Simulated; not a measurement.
# A decomposition energy, worked out: Yb4Mg

Level of theory: DFT PBE, scalar-relativistic, plane waves, PAW. All cells share a 420 eV cutoff and Γ-centred k meshes spaced at most about 0.3 Å⁻¹ (about 0.25 or finer for metals, 2π included). No spin polarisation.

Formation energies are uncorrected and refer to the elements' standard structures at the same level.

Temperature and zero-point effects are left out. The 4f shell of Yb is treated without a Hubbard U.

A trial structure of Yb4Mg (reached from: NbF4 type (I4/mmm); relaxed: space group I4/mmm (No. 139), a = 6.156 Å, c = 10.213 Å) has a formation energy of 0.298 eV/atom. At its composition the lowest mixture among the elements and 2 reference phases computed alike (others may be missing) consists of these:

```json
{"phase": "Yb (solid)", "source": "element", "ΔE_f (eV/atom)": "0.000"}
{"phase": "YbMg2 (P6_3/mmc)", "source": "COD", "ΔE_f (eV/atom)": "-0.105"}
```

Problem. Write the balanced decomposition and find its energy per atom, per formula unit and per mole of formula units.

Solution. Balancing Yb and Mg gives 2 Yb4Mg → 7 Yb + YbMg2. The left side holds 10 atoms, and the products take 7/10 (Yb) and 3/10 (YbMg2) of them. The mixture therefore lies at 7/10 × (0.000) + 3/10 × (-0.105) = -0.032 eV/atom. The reaction energy is -0.032 − (0.298) = -0.330 eV/atom. Times 5 atoms that is -1.650 eV per Yb4Mg, and times 96.485 it is -159 kJ per mole of Yb4Mg. Decomposition is downhill, so the trial structure is unstable against this mixture.
